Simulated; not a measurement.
Values for one crystal, relaxed and computed with an electronic-structure code at the PBE level (PAW); other levels are named.

```yaml
volume_per_atom: 34.48 Å³
band_gap: 2.37 eV (direct)
valence_band_maximum: at Γ
Formation energy from the elements (no fitted shifts): -0.88 eV/atom
conduction_band_minimum: at Γ
```

Task: Which compound is it?
A) SrTe, rock salt
B) TeO2, fluorite
C) MgTe, wurtzite
D) KMgF3, cubic perovskite

Result: C, MgTe, wurtzite

Space group P6_3mc (wurtzite). The PBE relaxation kept the symmetry of its start. The references are the lowest solids computed at this level, not always the standard phases. Spin–orbit coupling is left out wherever it is not named.

Potentials: the later of the program's two PAW sets.
